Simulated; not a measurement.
**AcSb₃ (AuCu3-type structure)**

Level of theory: DFT, PBEsol, scalar-relativistic, no spin polarisation; plane waves to 600 eV with PAW datasets, 6×6×6 k-mesh, Gaussian smearing of 0.05 eV. The datasets are the program's generated set soft_2.

```cif
data_structure
_symmetry_space_group_name_H-M 'Pm-3m'
_symmetry_Int_Tables_number 221
_cell_length_a 4.8496
_cell_length_b 4.8496
_cell_length_c 4.8496
_cell_angle_alpha 90.000
_cell_angle_beta 90.000
_cell_angle_gamma 90.000
_cell_volume 114.05
loop_
_atom_site_label
_atom_site_type_symbol
_atom_site_symmetry_multiplicity
_atom_site_Wyckoff_symbol
_atom_site_fract_x
_atom_site_fract_y
_atom_site_fract_z
_atom_site_occupancy
Ac1 Ac 1 a 0.00000 0.00000 0.00000 1
Sb1 Sb 3 c 0.00000 0.50000 0.50000 1
```

The cell came from substitution into a structure type; whether the compound takes it is for experiment to say.

Task: Which orbitals carry the states at the Fermi level, and how many states are there?

Result: Within 0.1 eV of it: Sb 5p 70 %, Ac 6d 15 %, Ac 5f 8 % (shares among the projected shells). The density of states at the Fermi level is about 2.4 states/eV per cell, averaged over 0.3 eV.

Density of states (tetrahedra, averaged over 0.3 eV; states/eV per cell of 4 atoms; energy in eV from the Fermi level):

| E (eV) | DOS |
| --- | --- |
| -5.50 | 0.0 |
| -5.20 | 0.1 |
| -4.90 | 0.6 |
| -4.60 | 1.8 |
| -4.30 | 1.6 |
| -4.00 | 2.2 |
| -3.70 | 2.2 |
| -3.40 | 3.1 |
| -3.10 | 3.6 |
| -2.80 | 4.4 |
| -2.50 | 2.6 |
| -2.20 | 3.1 |
| -1.90 | 1.0 |
| -1.60 | 1.3 |
| -1.30 | 3.2 |
| -1.00 | 1.8 |
| -0.70 | 3.7 |
| -0.40 | 1.7 |
| -0.10 | 2.2 |
| 0.20 | 2.2 |
| 0.50 | 1.6 |
| 0.80 | 1.8 |
| 1.10 | 2.2 |
| 1.40 | 2.4 |
| 1.70 | 3.1 |
| 2.00 | 3.7 |
| 2.30 | 4.3 |
| 2.60 | 3.9 |
| 2.90 | 5.2 |
| 3.20 | 3.2 |
| 3.50 | 3.5 |
| 3.80 | 3.3 |
| 4.10 | 3.9 |
| 4.40 | 5.1 |
| 4.70 | 6.7 |
| 5.00 | 8.3 |

These numbers lack spin–orbit coupling.

Cost: a run of the PBEsol single point behind this (4 atoms in its input) took 12 s of wall time on 4 threads of Arm Neoverse V1. The command was `dft run input.yaml --threads 4 --pin off --max-ram 4096MiB --backend cpu --events-out ev --progress --plain --runs-dir out`. The host was shared with other jobs. The program was a development build.
